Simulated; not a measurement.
A starting guess for TaSi:

```yaml
crystal:
  lattice:
    - [4.15436, 0.00000, 0.00000]
    - [-2.07718, 3.59778, 0.00000]
    - [0.00000, 0.00000, 5.79016]
  atoms:
    - { symbol: Ta, position: [0.00000, 0.00000, 0.00000] }
    - { symbol: Ta, position: [0.00000, 0.00000, 0.50000] }
    - { symbol: Si, position: [0.33333, 0.66667, 0.25000] }
    - { symbol: Si, position: [0.66667, 0.33333, 0.75000] }
```

### Question
What pressure does PBE in a plane-wave PAW code find here?

### Answer
-16.3 GPa.

### Question
Cell and atoms are relaxed under the start's symmetry. What changes?

### Answer
The volume shrinks by 26.0 % and the energy changes by -507 meV/atom; space group P6_3/mmc. Structure at the end of this first relaxation, on a coarse k-mesh:
```yaml
crystal:
  lattice:
    - [3.02609, 0.00000, 0.00000]
    - [-1.51305, 2.62067, 0.00000]
    - [0.00000, 0.00000, 8.07209]
  atoms:
    - { symbol: Ta, position: [0.00000, 0.00000, 0.00000] }
    - { symbol: Ta, position: [0.00000, 0.00000, 0.50000] }
    - { symbol: Si, position: [0.33333, 0.66667, 0.25000] }
    - { symbol: Si, position: [0.66667, 0.33333, 0.75000] }
```

A made-up cell: these elements were put on the sites of a structure type; neither database checked (COD, Materials Project) lists it. Whether it is the stable phase at ambient conditions was not checked. Symmetry was held in the PBE relaxation; whether a distortion lowers the energy is not shown. No spin polarisation was allowed. Spin–orbit coupling is left out wherever it is not named.

Potentials: the later of the program's two PAW sets.
